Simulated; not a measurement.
HfCl$_{4}$ in space group P2/c (No. 13; Hf on 2f, Cl on 4g, Cl on 4g) at seven volumes, LDA (plane waves, PAW), shape and atoms relaxed at each. One row is withheld.

```csv
V (Å³/atom),P (GPa),gap on the k-mesh (eV)
22.706,2.13,3.37
23.454,1.21,3.49
24.203,0.52,3.59
24.952,0.00,3.68
25.700,-0.37,3.77
26.449,?,?
27.197,-0.78,3.90
```

Problem. Fit the shown pressures and predict the withheld one.

Solution. Third-order Birch–Murnaghan: P = (3/2)B₀(x^(7/2) − x^(5/2))[1 + (3/4)(B′ − 4)(x − 1)] with x = (V₀/V)^(2/3). Least squares on the six rows gives V₀ = 24.956 Å³/atom, B₀ = 14.44 GPa, B′ = 10.02. At V = 26.449, x = 0.9620 and P = -0.62 GPa. The run itself gave -0.61 GPa.

Problem. Do the same for the gap.

Solution. A parabola in y = ln(V/V₀) gives E_g = 3.68 + (2.9)y + (-4)y² eV; at y = 0.0581 that is 3.84 eV. The run gave 3.83 eV.

The first step of the workflow began from a Materials Project structure, measured or hypothetical; the Crystallography Open Database files this formula in space group No. 13, but the cells were not matched. Whether it is the stable phase at ambient conditions was not checked. The LDA relaxation kept the symmetry of its start; whether a distortion lowers the energy is not shown. No spin polarisation was allowed. A crystal of weakly bound chains computed without a dispersion correction: the cell and the soft elastic constants depend strongly on that. Spin–orbit coupling is left out wherever it is not named.

Potentials: the earlier of the program's two PAW sets. The files were generated under PBE; for other functionals the program regenerates the frozen cores, and for LDA and PBEsol the local potential too.
